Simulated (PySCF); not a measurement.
## CBr2ClF (SMILES FC(Cl)(Br)Br): properties at several levels of theory

```tsv
quantity	value	level	conditions
dipole moment	0.25 D	PBE/def2-TZVP, PySCF	[1]
dipole moment	0.38 D	ωB97X/def2-TZVP, PySCF	[1]
highest occupied level	-7.14 eV	PBE/def2-TZVP, PySCF	[1]
highest occupied level	-10.84 eV	ωB97X/def2-TZVP, PySCF	[1]
mean static polarisability	66.7 bohr³	PBE/def2-TZVP, PySCF	[1]
mean static polarisability	63.7 bohr³	ωB97X/def2-TZVP, PySCF	[1]
orbital gap	4.02 eV	PBE/def2-TZVP, PySCF	[1]
orbital gap	10.90 eV	ωB97X/def2-TZVP, PySCF	[1]
```

[1] gas phase, geometry B3LYP-D3(BJ)/def2-SVP.

Each value carries the errors of the level beside it; levels differ from row to row.
